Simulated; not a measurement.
**Bi4Te3 — field gradients at the nuclei**

The cell is a structure deposited in the COD, ions relaxed with PBE at fixed cell.

```cif
data_Bi4Te3
_symmetry_space_group_name_H-M 'R-3m:H'
_symmetry_Int_Tables_number 166
_cell_length_a 4.4510
_cell_length_b 4.4510
_cell_length_c 41.8880
_cell_angle_alpha 90.000
_cell_angle_beta 90.000
_cell_angle_gamma 120.000
loop_
_atom_site_label
_atom_site_type_symbol
_atom_site_symmetry_multiplicity
_atom_site_Wyckoff_symbol
_atom_site_fract_x
_atom_site_fract_y
_atom_site_fract_z
Bi1 Bi 6 c 0.0000 0.0000 0.7142
Bi3 Bi 6 c 0.0000 0.0000 0.1467
Te5 Te 3 a 0.0000 0.0000 0.0000
Te6 Te 6 c 0.0000 0.0000 0.4219
```

One atom of each set is listed; the run and its k-mesh use a cell of 7 atoms with edges of 14.20, 14.20, 14.20 Å.

The numbers come from a DFT calculation (PBE, plane waves and PAW, scalar-relativistic, 420 eV cutoff, Γ-centred 12×12×12 k-points, Fermi–Dirac smearing 0.05 eV).

Conventions: |V_zz| ≥ |V_yy| ≥ |V_xx|, η = (V_xx − V_yy)/V_zz, C_Q = eQV_zz/h. ν_Q = 3|C_Q|/[2I(2I − 1)].

209Bi: I = 9/2, Q = -516.0 mb. Nuclear quadrupole moments: year-2017 set (Pyykkö).

```tsv
site	atoms	first shell	C_Q (MHz)	η	ν_Q (MHz)
Bi1	2	6 Te at 3.09–3.25 Å	-15.1	0.00	0.630
Bi3	2	3 Bi at 3.07 Å, 3 Te at 3.54 Å	-70.0	0.00	2.92
```

An axis of threefold or higher order runs through Bi1 and Bi3, so V_zz lies along it and η is zero.

Te has no stable isotope with a ground-state quadrupole moment in the table, so these sites are left out.

Spin–orbit coupling is left out, which by the program's warning shifts gradients at and beside heavy atoms such as Bi by some per cent, and by up to a factor of two. Newer work puts Q(²⁰⁹Bi) near −420 mb, which would lower these couplings by about a fifth. With a gap of 0.17 eV under a smearing of 0.05 eV the band edges are partly filled, so small gradients can hang on the smearing and the k-mesh.

The relaxation (5 steps) took 9.2 min of wall time (8.8 min of CPU time) and 2.4 GiB at its peak, on 1 thread of Intel Xeon Platinum 8259CL CPU @ 2.50GHz (Skylake/Cascade Lake) (x86_64; 16 cores open to the job, memory cap 3.0 GiB, no GPU), a shared host with a load of 0.4 a core.
